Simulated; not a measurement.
TaGa3 (Cu3Au type, space group No. 221) at seven volumes, plane-wave PAW PBEsol, scaled uniformly. One row is withheld.

```json
[
 {"V (Å³/atom)": "14.306", "P (GPa)": "14.72"},
 {"V (Å³/atom)": "14.778", "P (GPa)": "8.94"},
 {"V (Å³/atom)": "15.250", "P (GPa)": "4.07"},
 {"V (Å³/atom)": "15.721", "P (GPa)": "0.00"},
 {"V (Å³/atom)": "16.193", "P (GPa)": "-3.46"},
 {"V (Å³/atom)": "16.664", "P (GPa)": "-6.45"},
 {"V (Å³/atom)": "17.136", "P (GPa)": "?"}
]
```

**Question.** Fit the shown pressures and predict the withheld one.

**Answer.** P = (3/2)B₀(x^(7/2) − x^(5/2))[1 + (3/4)(B′ − 4)(x − 1)] with x = (V₀/V)^(2/3). Least squares on the six rows gives V₀ = 15.720 Å³/atom, B₀ = 126 GPa, B′ = 4.56. At V = 17.136, x = 0.9441 and P = -8.93 GPa. The run itself gave -8.97 GPa.

Space group Pm-3m (Cu3Au type). The cell is a constructed one: a structure type filled with these elements; neither database checked (COD, Materials Project) lists it. COD files the formula under space group No. 139, so this cell is another polymorph or a model. Whether it is the stable phase at ambient conditions was not checked. Symmetry was held in the PBEsol relaxation. At this level the phase is mechanically unstable. The run is not spin-polarised. Spin–orbit coupling is left out wherever it is not named.

Potentials: the earlier of the program's two PAW sets. The files were generated under PBE; for other functionals the program regenerates the frozen cores, and for LDA and PBEsol the local potential too.
